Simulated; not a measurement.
WN4Si2:
```xyz
7
Lattice="2.8907 0.0000 0.0000 -1.4454 2.5034 0.0000 0.0000 0.0000 40.0000" Properties=species:S:1:pos:R:3 pbc="T T F"
N      0.0000     1.6690    16.5242
Si     1.4454     0.8345    17.0173
N      1.4454     0.8345    18.7502
W      0.0000     0.0000    20.0000
N      1.4454     0.8345    21.2498
Si     1.4454     0.8345    22.9827
N      0.0000     1.6690    23.4758
```
Free-standing layer in the xy plane with vacuum along z and no interaction between images.

Relaxed with r²SCAN+D4.

Q: Tabulate the total density of states from r²SCAN+D4 (plane waves, PAW).

A: States/eV per cell of 7 atoms, means over 0.25 eV bins, energy of the bin centre from the valence-band maximum.

```
E (eV)  total
------  -----
-7.85    1.82
-7.60    1.36
-7.35    1.38
-7.10    2.28
-6.85    3.27
-6.60    6.01
-6.35    4.86
-6.10    4.20
-5.85    4.03
-5.60    4.76
-5.35    3.48
-5.10    2.37
-4.85    2.17
-4.60    2.11
-4.35    2.14
-4.10    3.34
-3.85    3.66
-3.60    5.67
-3.35    4.39
-3.10    3.15
-2.85    5.66
-2.60    4.65
-2.35    0.66
-2.10    0.00
-1.85    0.00
-1.60    0.88
-1.35    3.13
-1.10    1.54
-0.85    1.03
-0.60    0.74
-0.35    0.42
-0.10    0.26
0.15     0.00
0.40     0.00
0.65     0.00
0.90     0.00
1.15     0.00
1.40     0.00
1.65     0.00
1.90     0.00
2.15     0.01
2.40     0.23
2.65     0.38
2.90     1.77
3.15     4.40
3.40     4.28
3.65     1.79
3.90     3.55
4.15     2.98
4.40     2.71
4.65     3.04
4.90     3.20
```

Space group P-6m2 (MA2Z4 (prismatic core, outer Z over the empty site)-type). The layer was typed in or built on a layer type; whether it exists free-standing was not checked. The cell was relaxed with r²SCAN+D4 under the symmetry of its start; its stability against distortions is not shown here. The run is not spin-polarised. Spin–orbit coupling is left out wherever it is not named.

Potentials: the later of the program's two PAW sets.
